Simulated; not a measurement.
Ga2Pt (fluorite type, space group Fm-3m)

```xyz
3
Lattice="0.0000 3.0045 3.0045 3.0045 0.0000 3.0045 3.0045 3.0045 0.0000" Properties=species:S:1:pos:R:3 pbc="T T T"
Ga     4.5067     4.5067     4.5067
Ga     1.5022     1.5022     1.5022
Pt     0.0000     0.0000     0.0000
```

E(V) scan at fixed shape, V₀ the volume above. Symmetry pins the atoms to their sites.

Calculation: PBE (plane waves to 420 eV, PAW, scalar-relativistic). k mesh 13×13×13 (Γ-centred), Fermi-Dirac smearing 0.05 eV. Stress and pressure are positive under compression. Ga2Pt is run without spin polarisation. Ga2Pt was relaxed with its symmetry unable to fall. Spin-orbit coupling is left out, though Pt is heavy. This is a high-temperature form of Ga2Pt.

At one point of the scan the stress tensor (GPa) is:

```
   -5.6      0.0      0.0
    0.0     -5.6      0.0
    0.0      0.0     -5.6
```

Question: Which point is it?
A. V/V₀ = 1.100
B. V/V₀ = 1.083
C. V/V₀ = 1.033
D. V/V₀ = 1.067

Answer: D, V/V₀ = 1.067

(Under strain, the slope of the energy per volume gives the stress and its curvature an elastic modulus.)
